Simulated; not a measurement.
Input:

BeSe:
Space group P6₃mc (No. 186); a = b = 3.6151 Å, c = 5.9640 Å, α = β = 90.00°, γ = 120.00°

```json
[
 {"atom": "Be", "site": "2b", "symmetry": "3m.", "x": "0.6667", "y": "0.3333", "z": "0.4994"},
 {"atom": "Se", "site": "2b", "symmetry": "3m.", "x": "0.6667", "y": "0.3333", "z": "0.1256"}
]
```

This is the PBEsol-relaxed structure.

Q: All from plane-wave PAW PBEsol, unless another level is named. Give the magnitude of the largest static χ(2) component.

A: 9.6 pm/V.

Q: Give the electronic dielectric constant ε∞ (DFPT).

A: 6.06 (xx = yy), 6.22 (zz).

Q: Give the Born charges (a third of the trace).

A: Be +1.49, Se -1.49 e.

Space group P6_3mc (wurtzite). The start of the workflow was typed in or built on a structure type; neither database checked (COD, Materials Project) lists it. COD files the formula under space group No. 216, so this cell is another polymorph or a model. Whether it is the stable phase at ambient conditions was not checked. The PBEsol relaxation kept the symmetry of its start; of distortions, only those at the zone centre were tested. Spin–orbit coupling is left out wherever it is not named.

Potentials: the earlier of the program's two PAW sets. The files were generated under PBE; for other functionals the program regenerates the frozen cores, and for LDA and PBEsol the local potential too.
